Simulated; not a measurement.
AlRu:
```
AlRu
1.0
    3.00403     0.00000     0.00000
    0.00000     3.00403     0.00000
    0.00000     0.00000     3.00403
Al Ru
1 1
Direct
  0.50000   0.50000   0.50000
  0.00000   0.00000   0.00000
```

Relaxed with PBE in a plane-wave PAW code. Indices refer to the conventional cell of Pm-3m, a = 3.0040 Å, b = 3.0040 Å, c = 3.0040 Å, α = 90.00°, β = 90.00°, γ = 90.00°.

Problem. Simulate the powder diffraction pattern (Fe Kα, λ = 1.93735 Å; lines above 1 %) up to 2θ = 90°.

Solution. Simulated powder pattern, Fe Kα, λ = 1.93735 Å (kinematic, ideal powder, no thermal factors, no anomalous dispersion; the 30 strongest lines at most, above 1 %, up to 2θ = 90°):

```json
[
 {"2θ (°)": "37.62", "d (Å)": "3.004", "I/Imax (%)": "49", "hkl": "(100)"},
 {"2θ (°)": "54.26", "d (Å)": "2.124", "I/Imax (%)": "100", "hkl": "(110)"},
 {"2θ (°)": "67.91", "d (Å)": "1.734", "I/Imax (%)": "12", "hkl": "(111)"},
 {"2θ (°)": "80.32", "d (Å)": "1.502", "I/Imax (%)": "16", "hkl": "(200)"}
]
```

The PBE relaxation kept the symmetry of its start. The run is not spin-polarised.

Potentials: the later of the program's two PAW sets.
